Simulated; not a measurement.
LaN:
```yaml
crystal:
  lattice:
    - [0.00000, 2.65254, 2.65254]
    - [2.65254, 0.00000, 2.65254]
    - [2.65254, 2.65254, 0.00000]
  atoms:
    - { symbol: La, position: [0.00000, 0.00000, 0.00000] }
    - { symbol: N, position: [0.50000, 0.50000, 0.50000] }
```

Relaxed with r²SCAN.

Problem. Map the electron localisation function on the plane through (0.000, 0.000, 0.000) spanned by u = [1, 0, 0] and v = [0, 1, -1] in lattice vectors, from r²SCAN in a plane-wave PAW code.

Solution. x is the fraction of u, y of v (the angle between them is 90°; rows are the nearest grid lines); atoms in the plane: La at (0.00, 0.00), N at (0.50, 0.50).
```
|00489961000016998400|
|01589951000015998510|
|45799831111113899754|
|88998521244212589988|
|99986213677631268999|
|99852136899863125899|
|65321369999996312356|
|11113689999998631111|
|00126899755799862100|
|00147999511599974100|
|00147999511599974100|
|00126899755799862100|
|11113689999998631111|
|65321369999996312356|
|99852136899863125899|
|99986213677631268999|
|88998521244212589988|
|45799831111113899754|
|01589951000015998510|
|00489961000016998400|
```
Scale: ten equal steps from 0.008 (start of '0') to 0.837 (end of '9'), in the order '0123456789'; x runs from 0.000 to 1.00, y from 0.000 (bottom) to 1.00 (top).

The density is the valence pseudo-density with augmentation charge, so density and ELF within about 1 Å of a nucleus are not all-electron values.

Space group Fm-3m (rock salt). The start of the workflow was typed in or built on a structure type; the Crystallography Open Database files this formula in space group No. 225, but the cells were not matched. Its standing as an ambient phase is unchecked. The r²SCAN relaxation kept the symmetry of its start; whether a distortion lowers the energy is not shown. Scalar-relativistic: spin–orbit coupling is off unless named, which matters more the heavier the elements.

Potentials: the earlier of the program's two PAW sets.
